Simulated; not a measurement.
A starting guess for LaZrNO₂:

```yaml
crystal:
  lattice:
    - [-3.00490, 3.01480, 4.16630]
    - [3.00490, -3.01480, 4.16630]
    - [3.00490, 3.01480, -4.16630]
  atoms:
    - { symbol: La, position: [0.99100, 0.75000, 0.74100] }
    - { symbol: La, position: [0.50900, 0.25000, 0.75900] }
    - { symbol: Zr, position: [0.25000, 0.52027, 0.27027] }
    - { symbol: Zr, position: [0.75000, 0.97973, 0.22973] }
    - { symbol: N, position: [0.96120, 0.71120, 0.25000] }
    - { symbol: N, position: [0.53880, 0.78880, 0.75000] }
    - { symbol: O, position: [0.42001, 0.75000, 0.17001] }
    - { symbol: O, position: [0.07999, 0.25000, 0.32999] }
    - { symbol: O, position: [0.95274, 0.20274, 0.75000] }
    - { symbol: O, position: [0.54726, 0.29726, 0.25000] }
```

### Question
What pressure and largest force component does DFT-r²SCAN with PAW potentials find here?

### Answer
-9.1 GPa and 0.82 eV/Å.

### Question
Cell and atoms are relaxed under the start's symmetry. What changes?

### Answer
The volume shrinks by 6.1 % and the energy changes by -77 meV/atom; space group I2_12_12_1. Structure at the end of this first relaxation, on a 6×6×6 k-mesh:
```yaml
crystal:
  lattice:
    - [-2.94555, 2.94120, 4.08931]
    - [2.94555, -2.94120, 4.08931]
    - [2.94555, 2.94120, -4.08931]
  atoms:
    - { symbol: La, position: [0.97841, 0.75000, 0.72841] }
    - { symbol: La, position: [0.52159, 0.25000, 0.77159] }
    - { symbol: Zr, position: [0.25000, 0.51564, 0.26564] }
    - { symbol: Zr, position: [0.75000, 0.98436, 0.23436] }
    - { symbol: N, position: [0.93609, 0.68609, 0.25000] }
    - { symbol: N, position: [0.56391, 0.81391, 0.75000] }
    - { symbol: O, position: [0.39121, 0.75000, 0.14121] }
    - { symbol: O, position: [0.10879, 0.25000, 0.35879] }
    - { symbol: O, position: [0.94065, 0.19065, 0.75000] }
    - { symbol: O, position: [0.55935, 0.30935, 0.25000] }
```

The start of the workflow was typed in or built on a structure type; neither database checked (COD, Materials Project) lists it. Whether it is the stable phase at ambient conditions was not checked. Symmetry was held in the r²SCAN relaxation; whether a distortion lowers the energy is not shown. The run is not spin-polarised. Spin–orbit coupling is left out wherever it is not named.

Potentials: the earlier of the program's two PAW sets. The files were generated under PBE; for other functionals the program regenerates the frozen cores, and for LDA and PBEsol the local potential too.
